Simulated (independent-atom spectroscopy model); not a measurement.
Model calculation of the refractive index n = 1 − δ + i β from Henke atomic scattering factors, independent atoms; the tables cover 30 eV to 30 keV.

The intended calculation: K₃NdV₂O₈, density 3.482 g/cm³, photon energy 22162.9 eV.

Problem. The run returned δ = 1.363e-07 and β = 1.959e-09. What was wrong with the input?

Solution. The density was typed ten times too small, and δ and β scale with it. The sound input gives δ = 1.363e-06 and β = 1.959e-08. The typed input was:

```yaml
formula: K3NdV2O8
density: 0.3482   # g/cm3
photon_energy: 22162.9   # eV
```
